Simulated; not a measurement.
CrCl$_{3}$:
```xyz
8
Lattice="2.9886 5.1733 0.0000 -2.9886 5.1733 0.0000 -1.9345 0.0000 5.8206" Properties=species:S:1:pos:R:3 pbc="T T T"
Cr     0.0000     8.6232     0.0000
Cr     0.0000     1.7235     0.0000
Cl    -2.9924     7.0055     4.4919
Cl     1.0578     3.3412     1.3287
Cl     1.0578     7.0055     1.3287
Cl    -2.9924     3.3412     4.4919
Cl     0.1914     5.1733     4.4797
Cl    -2.1259     5.1733     1.3409
```
The run started spin-polarised and ended ferromagnetic.

Relaxed with r²SCAN+D4.

Problem. Map the spin density (μB/Å³) on the plane through (0.833, 0.833, 0.000) spanned by u = [1, 0, 1] and v = [-1, 1, 1] in lattice vectors, from the unnamed program at the r²SCAN+D4 level (PAW).

Solution. x is the fraction of u, y of v (the angle between them is 71°; rows are the nearest grid lines); atoms in the plane: Cr at (0.00, 0.00), Cr at (0.67, 0.33), Cl at (0.68, 0.09), Cl at (0.98, 0.24).
```
y \ x    0.000   0.103   0.179   0.282   0.359   0.462   0.538   0.641   0.718   0.821   0.897    1.00
------  ------  ------  ------  ------  ------  ------  ------  ------  ------  ------  ------  ------
1.00      4.80   0.118   0.008   0.024   0.022   0.001   0.000  -0.003  -0.024   0.010   0.122    4.80
0.925   -0.015   0.189   0.011  -0.014  -0.004  -0.003   0.000   0.000  -0.002   0.001   0.037  -0.015
0.850    0.000   0.015   0.004   0.010   0.036  -0.001   0.000   0.000   0.000   0.002   0.000   0.000
0.775   -0.010   0.005   0.000   0.001   0.003   0.001   0.000   0.000   0.000   0.005   0.037  -0.010
0.700   -0.014   0.025   0.004   0.000   0.000   0.001   0.003  -0.003  -0.001   0.001   0.003  -0.014
0.625   -0.002   0.001   0.002   0.001   0.001   0.002   0.016   0.006   0.000   0.002   0.000  -0.002
0.550    0.000   0.000   0.001   0.005   0.002   0.000   0.001  -0.009   0.032   0.011   0.001   0.000
0.450    0.000   0.000  -0.003   0.008   0.034   0.002   0.042   0.025   0.013   0.000   0.000   0.000
0.375   -0.002   0.000   0.000   0.014   0.027  -0.003   0.033    2.05   0.704   0.019  -0.006  -0.002
0.300   -0.014   0.001   0.000   0.005   0.014   0.000   0.056    1.68    1.77   0.016  -0.020  -0.014
0.225   -0.010  -0.010  -0.001   0.001   0.001   0.000   0.002   0.023   0.073   0.020  -0.031  -0.010
0.150    0.000  -0.011  -0.002   0.000   0.000  -0.001  -0.009  -0.030  -0.027  -0.001   0.008   0.000
0.0750  -0.015   0.039   0.001   0.003   0.002   0.000  -0.001   0.005  -0.014   0.005   0.188  -0.015
0.000     4.80   0.118   0.008   0.024   0.022   0.001   0.000  -0.003  -0.024   0.010   0.122    4.80
```

The density is the valence pseudo-density with augmentation charge, so density and ELF within about 1 Å of a nucleus are not all-electron values.

Space group C2/m. The workflow started from a Materials Project entry (that database holds measured and hypothetical structures alike); the Crystallography Open Database copy checked does not list it. COD files the formula under space group No. 153, so this cell is another polymorph or a model. Whether it is the stable phase at ambient conditions was not checked. The cell was relaxed with r²SCAN+D4 under the symmetry of its start; whether a distortion lowers the energy is not shown. Magnetic state: ferromagnetic, chosen from 2 collinear starts compared on coarse meshes (ties went to the first, and starts can fall back to one state), not a proven ground state. Other orbital occupations within this spin state were not tried. No Hubbard U is applied.

Potentials: the later of the program's two PAW sets.
